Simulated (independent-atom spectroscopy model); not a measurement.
# Simulated characterisation of PbCN₂

Density 6.519 g/cm³ (from a cell in the Crystallography Open Database); formula mass 247 g/mol; mass fractions Pb 83.8 %, C 4.9 %, N 11.3 %.

**Electron-excited X-ray lines.** Calculated thin-foil intensities (RBEB ionisation, xraylib yields and rates) for an ideal detector. Only a fixed set of main lines is modelled (Kα, Kβ; from Sc Lℓ, Lη, Lα, Lβ1-4,6,15, Lγ1-3; from Gd Mα and Mβ, which are rough), and Siegbahn partners within 80 eV are merged at their weighted mean. Lines under 0.5 % are left out.

Conditions: 80 keV beam, spectrum up to 10 keV.

```csv
energy (keV),assignment,relative intensity
0.277,"C Kα1,2",26.4
0.392,"N Kα1,2",59.9
2.347,"Pb Mα1,2",100.0
2.444,Pb Mβ,51.5
9.184,Pb Lℓ,2.5
```

**X-ray optical constants.** With n = 1 − δ + iβ, δ and β are computed by summing Henke factors over the formula unit; they are rough near edges. The attenuation length counts photoabsorption alone, and no critical angle is given where β exceeds 0.3 δ.

```csv
hν (eV),δ,β,attenuation length (μm),critical angle (°)
228,5.831e-03,1.812e-03,0.239,–
392.4,2.208e-03,2.130e-03,0.118,–
524.9,1.933e-03,1.523e-03,0.123,–
676.8,1.396e-03,8.587e-04,0.170,–
1820,2.556e-04,5.240e-05,1.03,1.30
2440,1.123e-04,2.005e-05,2.02,0.859
2984.3,9.860e-05,3.762e-05,0.879,–
4510.8,5.173e-05,1.163e-05,1.88,0.583
5700,3.313e-05,5.139e-06,3.37,0.466
22162.9,2.252e-06,1.554e-07,28.6,0.122
```

The total electron density is 1.62 per Å³.

**Photoelectron survey.** Simulated without chemical shifts from Dirac-Slater cross sections, dipole angular factors and TPP-2M paths; analyser transmission is flat. The TPP-2M gap parameter is set to 0, which shortens the paths if the solid is an insulator. At this photon energy non-dipole terms are ignored and TPP-2M is extrapolated. Listed are full shells bound by more than 14 eV, with kinetic energy above 150 eV and area above 1 % of the strongest (a doublet is listed only if both partners pass the cuts on binding and kinetic energy, and then whole if its stronger partner passes 1 %); Auger lines and the 2s levels of N, O and F are left out, and shallow levels are bands in real solids.

Conditions: photon energy 9251.7 eV, 54.7° between source and analyser.

| binding energy (eV) | assignment | relative intensity |
| --- | --- | --- |
| 18.1 | Pb 5d5/2 | 2.7 |
| 20.7 | Pb 5d3/2 | 2.2 |
| 83.3 | Pb 5p3/2 | 6.1 |
| 106.4 | Pb 5p1/2 | 3.8 |
| 136.9 | Pb 4f7/2 | 2.5 |
| 141.7 | Pb 4f5/2 | 2.1 |
| 147.0 | Pb 5s | 3.6 |
| 401.6 | N 1s | 2.2 |
| 412.2 | Pb 4d5/2 | 21.9 |
| 434.3 | Pb 4d3/2 | 16.9 |
| 643.5 | Pb 4p3/2 | 31.2 |
| 761.9 | Pb 4p1/2 | 18.2 |
| 891.8 | Pb 4s | 15.2 |
| 2484.0 | Pb 3d5/2 | 85.2 |
| 2586.0 | Pb 3d3/2 | 64.7 |
| 3066.0 | Pb 3p3/2 | 100.0 |
| 3554.0 | Pb 3p1/2 | 52.7 |
| 3851.0 | Pb 3s | 37.4 |

**Photon attenuation.** Computed as the mass-weighted sum of elemental attenuation coefficients from the Elam tables.

```csv
hν (keV),μ/ρ (cm²/g),half-value layer (mm),photo (%),coherent (%),incoherent (%)
2.87,1783,0.000596,99.5,0.5,0.0
8.048,189.8,0.00560,97.3,2.7,0.0
15,93.69,0.0113,96.9,3.0,0.1
16.8,112.4,0.00946,97.8,2.2,0.1
20,72.48,0.0147,97.2,2.7,0.1
200,0.8569,1.24,82.8,6.1,11.1
356,0.2570,4.14,61.8,7.1,31.1
511,0.1449,7.34,45.4,6.4,48.3
637,0.1095,9.71,36.1,5.5,58.3
661.7,0.1048,10.1,34.7,5.4,60.0
```
